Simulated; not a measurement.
BeS:
```
BeS
1.0
    5.80946     0.00000     0.00000
    0.00000     3.44469     0.00000
    0.00000     0.00000     5.90863
Be S
4 4
Direct
  0.14378   0.25000   0.40400
  0.35622   0.75000   0.90400
  0.85622   0.75000   0.59600
  0.64378   0.25000   0.09600
  0.77812   0.25000   0.41801
  0.72188   0.75000   0.91801
  0.22188   0.75000   0.58199
  0.27812   0.25000   0.08199
```

x, y and z are the axes in which the lattice vectors are written.

Task: Give the high-frequency dielectric tensor and the Born effective charge tensors of the independent atoms from DFPT, DFT-LDA with PAW potentials.

Result: 
ε∞:
```
4.98  0.00  0.00
0.00  5.23  0.00
0.00  0.00  5.17
```
Z* of atom 1 (Be), rows: field, columns: displacement, in e:
```
 1.50   0.00  -0.52
 0.00   1.62   0.00
-0.26   0.00   1.60
```
Z* of atom 5 (S), rows: field, columns: displacement, in e:
```
-1.50   0.00  -0.30
 0.00  -1.62   0.00
-0.42   0.00  -1.60
```

Space group Pnma. The start of the workflow was typed in or built on a structure type; neither database checked (COD, Materials Project) lists it. COD files the formula under space group No. 216, so this cell is another polymorph or a model. Its standing as an ambient phase is unchecked. Symmetry was held in the LDA relaxation; phonons on a q-mesh show no instability. The volume moved by 19 % from the start of the relaxation. The relaxed cell is a three-dimensional network of Be-centred tetrahedra.

Potentials: the later of the program's two PAW sets.
